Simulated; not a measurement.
Phonon spectrum of MgCdSe2

These are results of DFT PBE, scalar-relativistic, plane waves, PAW, not measurements. Settings: 420 eV plane-wave cutoff, Γ-centred 6×4×4 mesh, fixed occupations. No spin polarisation. Phonons by linear response, acoustic sum rule imposed.

Relaxed structure:
```
Mg Cd Se
1.0
     4.32353    0.00000    0.00000
     0.00000    7.45773    0.00000
     0.00000    0.00000    7.02183
Mg Cd Se
2 2 4
Direct
  0.50000 0.33320 0.49848
  0.50000 0.66680 0.99848
  0.00000 0.16867 0.00013
  0.00000 0.83133 0.50013
  0.50000 0.34082 0.86873
  0.00000 0.17316 0.38266
  0.00000 0.82684 0.88266
  0.50000 0.65918 0.36873
```

The cell was found from a proposed guess, not taken from experiment. The q mesh is coarse, so values between its points are rough. The run warned that its linear response isn't converged on this k mesh, so dielectric tensors, Born charges and infrared intensities are rough, and the frequencies may be too. Modes under 40 cm⁻¹ are poorly fixed.

Force constants from linear response on a 2×1×1 q mesh.

Q: Is the structure dynamically stable on this mesh?

A: Yes, on this mesh: no mode is imaginary. Between the mesh points the interpolation dips to 7i cm⁻¹.

Q: Give the frequencies (cm⁻¹; i marks imaginary ones) at the irreducible q points, in fractions of the reciprocal vectors, the Γ row without the LO field.

A:
| q | star | frequencies |
| --- | --- | --- |
| 0.000 0.000 0.000 | 1 | 0 0 0 36 42 53 60 61 78 124 147 148 158 158 161 163 169 172 257 261 261 262 265 274 |
| -0.500 0.000 0.000 | 1 | 48 50 61 68 69 71 83 90 124 127 151 152 156 156 162 166 175 181 250 256 257 262 263 273 |

The PBE phonon run behind this took 20 min of wall time on 3 threads of Arm Neoverse V2, with a peak memory of 3.5 GiB. The command was `dft run input.yaml --threads 3 --pin off --max-ram 7680MiB --backend cpu --events-out ev --progress --plain --runs-dir out`. The host was shared, so the time is rough. The program was a development build.
